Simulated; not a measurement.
Starting cell, TiPbO$_{3}$ (cubic perovskite):

```
TiPbO3
1.0
    3.91951     0.00000     0.00000
    0.00000     3.91951     0.00000
    0.00000     0.00000     3.91951
Pb Ti O
1 1 3
Cartesian
  0.00000   0.00000   0.00000
  1.95976   1.95976   1.95976
  0.00000   1.95976   1.95976
  1.95976   1.95976   0.00000
  1.95976   0.00000   1.95976
```

In each cell atom 5 (O, nearest neighbour Ti at 1.960 Å; its periodic images, 3.9 Å or more away, move with it) moves by s·(0.577, 0.577, 0.577) (along Cartesian [111]), the rest being held.

All values below come from PBEsol (plane waves to 420 eV, PAW, scalar-relativistic). k mesh 7×7×7 (Γ-centred), Fermi-Dirac smearing 0.05 eV. E stands for the smeared free energy. Spin-orbit coupling is left out, though Pb is heavy. The PAW data are the program's earlier set. This is a high-temperature form of TiPbO3. TiPbO3 is run without spin polarisation. TiPbO3 was relaxed with its symmetry unable to fall. The zero of ΔE is the undisplaced structure.

```
s (Å)   ΔE (meV/cell)
------  -------------
-0.200          108.8
-0.160       withheld
-0.120           38.3
-0.080           16.9
-0.040            4.2
0.000             0.0
0.040             4.2
0.080            16.9
0.120            38.3
0.160        withheld
0.200           108.8
```

Question: Fit an even polynomial form (powers 2, 4) to the given rows and predict ΔE at s = 0.160.

Answer: Least squares on the 9 given rows: ΔE = (2626)·s² + (2359)·s⁴, in meV/cell with s in Å; root-mean-square residual 0.01 meV/cell. At 0.160 the fit gives 68.8 meV/cell; the calculation gives 68.8 meV/cell, the same to the digits shown. The quadratic term alone would give 67.2 meV/cell.

(A displaced cell: forces are minus the slopes of the energy, force constants its curvatures, and phonons follow from these.)
